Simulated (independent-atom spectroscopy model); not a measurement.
# NaB₃H₈: electron backscattering and penetration

Material: NaB₃H₈, density 0.961 g/cm³ (from a DFT-relaxed cell). Simulated by single-scattering Monte Carlo in a thick homogeneous target (6000 tracks per energy, so values carry statistical noise): Dirac partial-wave elastic cross sections of free atoms and continuous slowing down by the Joy-Luo formula, without straggling or secondary electrons. Tracks are followed down to 3 % of the beam energy or 100 eV, whichever is larger.

Beam tilt 0° from the normal.

| beam (keV) | backscatter coefficient | mean exit energy / beam energy | depth holding 99 % of tracks (nm) | median deposition depth (nm) | radius holding 90 % of exits (nm) |
| --- | --- | --- | --- | --- | --- |
| 2 | 0.07 | 0.56 | 150 | 69 | 87 |
| 30 | 0.04 | 0.57 | 16000 | 7800 | 11000 |
| 50 | 0.04 | 0.57 | 40000 | 19000 | 26000 |

Run: 1.4 s of CPU time on 1 thread of Intel(R) Xeon(R) Processor @ 2.60GHz (shared host), peak memory 0.87 GiB.
